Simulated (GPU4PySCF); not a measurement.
**C12H12Cr (SMILES [Cr].c1ccccc1.c1ccccc1): properties at several levels of theory**

| quantity | value | level | conditions |
|---|---|---|---|
| highest occupied level | -6.05 eV | CAM-B3LYP/def2-TZVPD, GPU4PySCF | [1] |
| highest occupied level | -3.04 eV | PBE/def2-TZVPD, GPU4PySCF | [1] |
| mean static polarisability | 152 bohr³ | CAM-B3LYP/def2-TZVPD, GPU4PySCF | [1] |
| mean static polarisability | 166 bohr³ | PBE/def2-TZVPD, GPU4PySCF | [1] |
| orbital gap | 6.82 eV | CAM-B3LYP/def2-TZVPD, GPU4PySCF | [1] |
| orbital gap | 2.01 eV | PBE/def2-TZVPD, GPU4PySCF | [1] |

[1] gas phase, geometry r2SCAN-D4/def2-TZVP.

Levels differ between rows, so values are not all on one footing.
